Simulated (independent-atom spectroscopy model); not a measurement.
Calculated for a thin film: kinematic factor at the mean atomic weight, Rutherford cross section in the laboratory frame with L'Ecuyer screening, area = atoms × cross section. Energy loss, isotope splitting and nuclear resonances are left out, resolution is ideal, and atoms about as light as the ion give no peak. Conditions: 2.3 MeV ⁴He ions, scattering angle 170°.

**Question.** Which composition gives this spectrum?

```
energy (keV)  relative intensity
         834                 1.4
        1791                21.2
        1880                29.2
        2072               100.0
```

In this model the signal per atom, relative to the largest, is 0.0144 for the peak at 834, 0.212 for the peak at 1791, 0.292 for the peak at 1880, 1.00 for the peak at 2072.

A. Eu₂Cu₂SeO₂
B. EuCuSeO
C. Eu₂Cu₂Se₂O₃
D. Eu₂Cu₂Se₂O

**Answer.** B. Assignments: 834 O, 1791 Cu, 1880 Se, 2072 Eu. Intensity over signal per atom gives O 1.4/0.0144 ≈ 100, Cu 21.2/0.212 ≈ 100, Se 29.2/0.292 ≈ 100, Eu 100.0/1.00 ≈ 100, in the ratio 1 : 1 : 1 : 1.
